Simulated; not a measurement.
LiCl (rock salt, Fm-3m) at seven volumes, LDA (plane waves, PAW), scaled uniformly. One row is withheld.

| V (Å³/atom) | P (GPa) | gap on the k-mesh (eV) |
|---|---|---|
| 13.916 | 4.73 | 6.57 |
| 14.374 | 2.89 | 6.54 |
| 14.833 | 1.32 | 6.51 |
| 15.292 | -0.01 | 6.49 |
| 15.751 | -1.14 | 6.40 |
| 16.209 | ? | ? |
| 16.668 | -2.92 | 6.06 |

Question: Fit the shown pressures and predict the withheld one.

Answer: Third-order Birch–Murnaghan: P = (3/2)B₀(x^(7/2) − x^(5/2))[1 + (3/4)(B′ − 4)(x − 1)] with x = (V₀/V)^(2/3). Least squares on the six rows gives V₀ = 15.289 Å³/atom, B₀ = 40.86 GPa, B′ = 4.40. At V = 16.209, x = 0.9618 and P = -2.10 GPa. The run itself gave -2.10 GPa.

Question: Do the same for the gap.

Answer: A parabola in y = ln(V/V₀) gives E_g = 6.47 + (-2.8)y + (-21)y² eV; at y = 0.0584 that is 6.24 eV. The run gave 6.22 eV. The parabola only smooths over a bend: the gap hardly changes with volume up to 15.292 Å³/atom and falls much faster beyond 15.751, as happens when another band edge takes over. It is an interpolation, not a law for the gap, and shouldn't be carried outside these volumes.

The LDA relaxation kept the symmetry of its start.

Potentials: the earlier of the program's two PAW sets. The files were generated under PBE; for other functionals the program regenerates the frozen cores, and for LDA and PBEsol the local potential too.
